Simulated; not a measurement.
Input:

Co3Ge2:
```
Co3Ge2
1.0
    3.90212     0.00000     0.00000
   -1.95106     3.37933     0.00000
    0.00000     0.00000     4.83864
Co Ge
3 2
Direct
  0.66667   0.33333   0.24242
  0.66667   0.33333   0.75758
  0.00000   0.00000   0.50000
  0.00000   0.00000   0.00000
  0.33333   0.66667   0.50000
```
The run is spin-polarised, in the one order tried: ferromagnetic.

This is the r²SCAN-relaxed structure.

Q: All from r²SCAN (plane waves, PAW), unless another level is named. Predict the Bader charges.

A: Co -0.28 to +0.04, Ge +0.07 to +0.13 e.

Space group P-6m2. The workflow started from a Materials Project entry (that database holds measured and hypothetical structures alike); the Crystallography Open Database copy checked does not list it. Whether it is the stable phase at ambient conditions was not checked. The r²SCAN relaxation kept the symmetry of its start; whether a distortion lowers the energy is not shown. Magnetic state: ferromagnetic, the only order run, not a proven ground state. Other orbital occupations within this spin state were not tried. For itinerant 3d metals, meta-GGAs of the SCAN family and hybrids are commonly reported to give too large moments.

Potentials: the later of the program's two PAW sets.
